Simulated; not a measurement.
**Two-dimensional ZrP4Si2, first-principles data**

ZrP4Si2:
```xyz
7
Lattice="3.6120 0.0000 0.0000 -1.8060 3.1281 0.0000 0.0000 0.0000 45.0000" Properties=species:S:1:pos:R:3 pbc="T T F"
P      0.0000     2.0854    17.7428
Si     1.8060     1.0427    18.7069
P      1.8060     1.0427    20.9285
Zr     0.0000     0.0000    22.5000
P      0.0000     2.0854    24.0715
Si     0.0000     2.0854    26.2931
P      1.8060     1.0427    27.2572
```
The layer is periodic in x and y and isolated along z.

Method: PBE (plane waves, PAW). Lattice and atoms are relaxed at this level; other levels are named.

### Structure

```yaml
In-plane lattice: a = 3.612 Å
distance_between_the_outermost_nuclei: 9.51 Å
```

### Electronic structure

```yaml
electronic_character: metallic
work_function: 5.07 eV
Gap with spin–orbit coupling: none
```

### Phonons

```yaml
highest_zone_centre_frequency: 540 cm⁻¹
Dynamical stability at Γ: no clearly imaginary mode
```

Space group P-3m1 (MA2Z4 (octahedral core, outer Z over the far inner Z)-type). The layer was typed in or built on a layer type; whether it exists free-standing was not checked. The cell was relaxed with PBE under the symmetry of its start. No spin polarisation was allowed. As this level gives no gap, phonon frequencies hold no LO–TO term and depend on the k-mesh and smearing (Fermi–Dirac, 0.1 eV here). Spin–orbit coupling is left out wherever it is not named.

Potentials: the later of the program's two PAW sets.
